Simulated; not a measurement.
Problem. NbSi2 in space group P6_422 (No. 181; Nb on 3c, Si on 6i) is relaxed with r²SCAN (plane waves, PAW). What lattice parameters of the conventional cell result?

Solution. a = 4.796 Å, c = 6.578 Å.

Problem. Give the free coordinates with the occupied sites.

Solution. In one choice of origin and axes:

| atom | site | symmetry | x | y | z |
|---|---|---|---|---|---|
| Nb | 3c | 222 | 0.5000 | 0.0000 | 0.0000 |
| Si | 6i | ..2 | 0.1583 | 0.3166 | 0.0000 |

Problem. Is it a metal or does it have a gap at this level?

Solution. No gap at this level.

The first step of the workflow began from a Materials Project structure, measured or hypothetical; the Crystallography Open Database files this formula in space group No. 181, but the cells were not matched. Whether it is the stable phase at ambient conditions was not checked. Symmetry was held in the r²SCAN relaxation; whether a distortion lowers the energy is not shown. The run is not spin-polarised. Scalar-relativistic: spin–orbit coupling is off unless named, which matters more the heavier the elements.

Potentials: the later of the program's two PAW sets.
